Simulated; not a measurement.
**Question.** MoP in space group P-6m2 (No. 187; Mo on 1a, P on 1f) is relaxed with PBEsol in a plane-wave PAW code. What lattice parameters of the conventional cell result?

**Answer.** a = 3.207 Å, c = 3.173 Å.

**Question.** Is it a metal or does it have a gap at this level?

**Answer.** No gap at this level.

The cell was relaxed with PBEsol under the symmetry of its start. No spin polarisation was allowed. Scalar-relativistic: spin–orbit coupling is off unless named, which matters more the heavier the elements.

Potentials: the later of the program's two PAW sets.
